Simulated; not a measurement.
Input:

Input:
```yaml
crystal:
  lattice:
    - [0.0, 2.9038178409, 2.9038178409]
    - [2.9038178409, 0.0, 2.9038178409]
    - [2.9038178409, 2.9038178409, 0.0]
  atoms:
    - { symbol: Pd, position: [0.5, 0.5, 0.5] }
    - { symbol: Pd, position: [0.75, 0.75, 0.75] }
kpoints:
  mp_grid: { grid: [12, 12, 12] }
basis: { xc_grid: 2 }
hamiltonian:
  xc: pbe
  pseudopotentials: { paw: { folder: ./paw }, kind: paw }
scf:
  occupations: { method: gaussian, width: 0.1 }
relax:
  f_tol: 0.01
  max_steps: 60
  cell: { stress_tol: 0.008 }
output: { eigenvalues: true }
```

Output (shortened):

```
Pseudopotential: Pd, paw, valence charge 18
Functional definition: PBE
Crystal: 2 atoms, lattice volume = 48.971 Å³
Basis set: ecut = 420 eV, 941 PW (Γ), exchange–correlation on 60×60×60 points (8 copies of the dense FFT grid, shifted against one another)
Bands: 22, of which v1, the nominal top of the filled ones, is band 18 counted from 1 (17 counted from 0)
Symmetry: 48 space group operations
Space group: Fd-3m (ITA 227), of the structure as read, at distance tolerance 3.7e-5 Å
k-points: 72 of 1728
SCF iter   1: F=—  HF=-13945.614300 eV  |F-HF|=—  |Δ(HF+E_count)|=         —  Δρ=1.29e-1  dr2=1.00e1  ethr=3.10e-3  ⟨swp⟩=5.7  Hψ=6227  notcnv=0
preconditioner: auto → LDOS
SCF iter   2: F=—  HF=-13944.166961 eV  |F-HF|=—  |Δ(HF+E_count)|=    1.45e0  Δρ=9.37e-2  dr2=3.15e0  ethr=3.10e-3  ⟨swp⟩=3.0  Hψ=4010  notcnv=0
SCF iter   3: F=—  HF=-13943.584173 eV  |F-HF|=—  |Δ(HF+E_count)|=   5.83e-1  Δρ=2.10e-2  dr2=2.57e-1  ethr=3.10e-3  ⟨swp⟩=2.5  Hψ=3509  notcnv=0
SCF iter   4: F=—  HF=-13943.539623 eV  |F-HF|=—  |Δ(HF+E_count)|=   4.45e-2  Δρ=2.51e-3  dr2=4.83e-3  ethr=7.13e-4  ⟨swp⟩=2.6  Hψ=2887  notcnv=0
SCF iter   5: F=—  HF=-13943.540238 eV  |F-HF|=—  |Δ(HF+E_count)|=   6.15e-4  Δρ=5.11e-4  dr2=1.89e-4  ethr=1.34e-5  ⟨swp⟩=2.3  Hψ=2288  notcnv=0
SCF iter   6: F=—  HF=-13943.540238 eV  |F-HF|=—  |Δ(HF+E_count)|=   9.20e-8  Δρ=5.75e-5  dr2=1.15e-6  ethr=5.26e-7  ⟨swp⟩=2.0  Hψ=2305  notcnv=0
SCF iter   7: F=—  HF=-13943.540242 eV  |F-HF|=—  |Δ(HF+E_count)|=   3.90e-6  Δρ=1.24e-5  dr2=8.41e-8  ethr=2.78e-10  ⟨swp⟩=5.8  Hψ=6775  notcnv=0
SCF iter   8: F=-13943.540242 eV  HF=-13943.540242 eV  |F-HF|=7.46e-11  |Δ(HF+E_count)|=   7.88e-9  Δρ=7.22e-7  dr2=1.87e-10  ethr=2.34e-10  ⟨swp⟩=2.2  Hψ=5480  notcnv=0
SCF 1 converged in 8 iterations: F = -13943.540242 eV  dr2 = 1.87e-10
relax step   1: F+E_penalty+E_count = -13943.54024166 eV  Δ(F+E_penalty+E_count) = +0.000e0 eV  max|allowed force component| = 1.388e-17 eV/Å  Δτ_max = 0.0000 Å  P = +0.007 GPa  Ω = 48.971 Å³  (8 SCF iters, dr2 threshold 1.00e-7 eV, accepted)
Crystal: 2 atoms, lattice volume = 48.971 Å³
iter 1 solved again at ethr=3.22e-8 eV; its pass at ethr=3.10e-3 eV (dr2=1.16e-5 eV) is discarded
SCF iter   1: F=—  HF=-13943.540242 eV  |F-HF|=—  |Δ(HF+E_count)|=         —  Δρ=9.01e-7  dr2=2.54e-10  ethr=3.22e-8  ⟨swp⟩=3.1  Hψ=10950  notcnv=0
preconditioner: auto → LDOS
SCF iter   2: F=—  HF=-13943.540242 eV  |F-HF|=—  |Δ(HF+E_count)|=   2.08e-7  Δρ=1.03e-6  dr2=3.64e-10  ethr=7.07e-13 (applied; sched 1.00e-12)  ⟨swp⟩=3.0  Hψ=3694  notcnv=0
SCF iter   3: F=—  HF=-13943.540242 eV  |F-HF|=—  |Δ(HF+E_count)|=  9.09e-11  Δρ=1.68e-7  dr2=8.26e-12  ethr=1.00e-12  ⟨swp⟩=2.1  Hψ=2435  notcnv=0
SCF iter   4: F=-13943.540242 eV  HF=-13943.540242 eV  |F-HF|=3.64e-12  |Δ(HF+E_count)|=  7.28e-12  Δρ=2.90e-8  dr2=1.56e-13  ethr=1.00e-12  ⟨swp⟩=3.3  Hψ=6920  notcnv=0
SCF 2 converged in 4 iterations: F = -13943.540242 eV  dr2 = 1.56e-13
relax step   2: F+E_penalty+E_count = -13943.54024166 eV  Δ(F+E_penalty+E_count) = -1.328e-10 eV  max|allowed force component| = 2.313e-17 eV/Å  Δτ_max = 0.0000 Å  P = +0.007 GPa  Ω = 48.971 Å³  stress off target by 6.91e-3 GPa  SCF on the basis re-selected …
basis re-selected at this cell: Δ(F+E_penalty+E_count) = -1.328e-10 eV, ΔP =  0.000 GPa vs the last step
the relaxation is at rest under the 48 symmetry operations that the run kept from its start: a minimum is not shown …
SCF converged after 4 iterations
Stability not checked: this state was not tested for a lower state beside it, because too few of the mixer's solves of this state at the end of the SCF gave a …
Free energy (F): -13943.540242 eV
Harris-Foulkes:  -13943.540242 eV  (|F-HF|=3.64e-12)
Internal energy: -13943.498383 eV  (E = F + TS)
E sigma→0 (E₀):  -13943.519312 eV
Entropy (-TS):   -0.041859 eV (-20.930 meV/atom)
Fermi energy:    9.845147 eV
--- Per-component energies (eV) ---
  E_band       = -619.713900
  E_kinetic    = 898.108873
  E_local      = -5661.099748  (includes V_loc(G=0)·N_el)
  E_nonlocal   = 743.046521
  E_hartree    = 2301.764381
  E_xc         = -273.975633
  E_vxc        = -345.963194  (∫ρ·V_xc dr)
  E_paw        = -7623.932294  (= ΣΔE_a)
  E_vpaw       = -857.335565  (= ΣTr[D̂ρ^β])
  E_aug_tail   = 0.000461  (compensation charges beyond the density's cutoff)
  E_ewald      = -4327.410943
  E_smearing   = -0.041859  (= −TS)
  E_closure    =  0.000000  (closes the sum)
  Σ components = -13943.540242   (vs F -13943.540242, Δ=0.00e0)
  [band-id]    e_kinetic+e_local+e_nonlocal+2·e_hartree+e_vxc+e_vpaw+e_augmentation_tail = -619.713891   (vs E_band -619.713900, Δ=9.44e-6)
--- Forces (eV/Å), atoms counted from 1 ---
  atom   1  Pd     0.00000000     0.00000000     0.00000000
  atom   2  Pd     0.00000000     0.00000000     0.00000000
  max |Σ_I F_I| component: 1.85e-17 eV/Å
--- Stress (GPa, compression-positive) ---
        0.006906       0.000000       0.000000
        0.000000       0.006906       0.000000
        0.000000       0.000000       0.006906
  P = ⅓ Tr σ = 0.0069 GPa (0.069 kbar)
--- Band table (eV; the first three rows and the last of 72) ---
  k-point 0: bands = ["-74.0515", "-73.9345", "-39.8796", "-39.8796", "-39.8796", "-39.5915", "-39.5915", "-39.5915", "5.3951", "6.5768", "6.5768", "6.7009", "6.7009", "6.7009", "8.5560", "8.5560", "8.5560", "9.6865", "9.6865", "21.4055", "21.4055", "21.4055"]…
  k-point 1: bands = ["-74.0500", "-73.9360", "-39.8815", "-39.8815", "-39.8785", "-39.5927", "-39.5895", "-39.5895", "5.4940", "6.4993", "6.4993", "6.7028", "6.8046", "6.8046", "8.5216", "8.5452", "8.5452", "9.6883", "9.6883", "19.4928", "20.7355", "20.7355"]…
  k-point 2: bands = ["-74.0458", "-73.9403", "-39.8868", "-39.8868", "-39.8756", "-39.5960", "-39.5842", "-39.5842", "5.7719", "6.4277", "6.4277", "6.7165", "6.9378", "6.9378", "8.4433", "8.5332", "8.5332", "9.6871", "9.6871", "17.4067", "19.9610", "19.9610"]…
  k-point 71: bands = ["-73.9932", "-73.9932", "-39.9342", "-39.9342", "-39.7365", "-39.7365", "-39.5374", "-39.5374", "6.1338", "6.1338", "7.0534", "7.0534", "7.6729", "7.6729", "8.0465", "8.0465", "9.9328", "9.9328", "12.1243", "12.1243", "13.4373", "13.4373"]
--- Relaxed structure (1 steps of the walk, 1 accepted, 1 SCFs on fresh bases) ---
  F+E_penalty+E_count = -13943.54024166 eV   max|allowed force component| = 2.313e-17 eV/Å   (the final SCF, on the basis selected at the relaxed cell)
  cell:  # Å, volume = 48.9709 Å³
    - [0.0, 2.9038178409, 2.9038178409]
    - [2.9038178409, 0.0, 2.9038178409]
    - [2.9038178409, 2.9038178409, 0.0]
  atoms:
    - { symbol: Pd, position: [0.5, 0.5, 0.5] }
    - { symbol: Pd, position: [0.75, 0.75, 0.75] }
```

Cost: very roughly 15 core-seconds on shared cores.

The start of the workflow was typed in or built on a structure type; neither database checked (COD, Materials Project) lists it. It is not the phase usual at ambient conditions (space group No. 225). The cell was relaxed with PBE under the symmetry of its start; whether a distortion lowers the energy is not shown. No spin polarisation was allowed. Spin–orbit coupling is left out wherever it is not named.

Potentials: the earlier of the program's two PAW sets.

The program is a plane-wave DFT code.
